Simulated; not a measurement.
# How much do the gradients of K2PtC6N6 depend on the method?

Cell: a structure deposited in the COD whose atoms were relaxed with PBE, the cell held.

Space group P-31m (No. 162); a = 7.3928, c = 6.6613 Å, γ = 120.00°.

| site | Wyckoff | site symmetry | x | y | z |
| --- | --- | --- | --- | --- | --- |
| K | 2d | 3.2 | 0.3333 | 0.6667 | 0.5000 |
| Pt | 1a | -3.m | 0.0000 | 0.0000 | 0.0000 |
| C | 6k | ..m | 0.2230 | 0.2230 | 0.1740 |
| N | 6k | ..m | 0.3513 | 0.3513 | 0.2751 |

One atom of each set is listed.

First run. All values are calculated (DFT, PBE, plane waves and PAW, scalar-relativistic, 420 eV cutoff, Γ-centred 5×5×5 k-points, Fermi–Dirac smearing 0.05 eV), not measured.

| site | V_zz (10²¹ V/m²) | η |
| --- | --- | --- |
| K | 0.75 | 0.00 |
| Pt | -0.48 | 0.00 |
| C | -3.97 | 0.08 |
| N | -7.23 | 0.00 |

Second run. The same atoms and settings, except that the functional is PBEsol.

Problem. Given the first result, estimate the second.

Solution. 

```csv
site,V_zz,η,change of V_zz
K,0.70,0.00,-0.05
Pt,-0.53,0.00,-0.05
C,-3.93,0.08,+0.04
N,-7.23,0.00,0.00
```

The largest change of V_zz is on Pt, from -0.48 to -0.53. In per cent, |V_zz| changes by -7 on K, -1 on C, 0 on N (all sites that start above 0.5).

Spin–orbit coupling is left out, which by the program's warning shifts gradients at and beside heavy atoms such as Pt by some per cent, and by up to a factor of two. The database entry as given showed forces above 3 eV/Å or a pressure above 30 GPa, though relaxing it moves no atom far.

Of two timed runs behind this (inputs of 15 atoms), the shorter took 37 s of wall time and the longer 1.7 min, on one thread of Arm Neoverse V1. Launch command: `dft run input.yaml --threads 1 --pin off --max-ram 3072MiB --backend cpu --events-out ev --progress --plain --runs-dir out`. The hosts were shared, and the program was a development build.
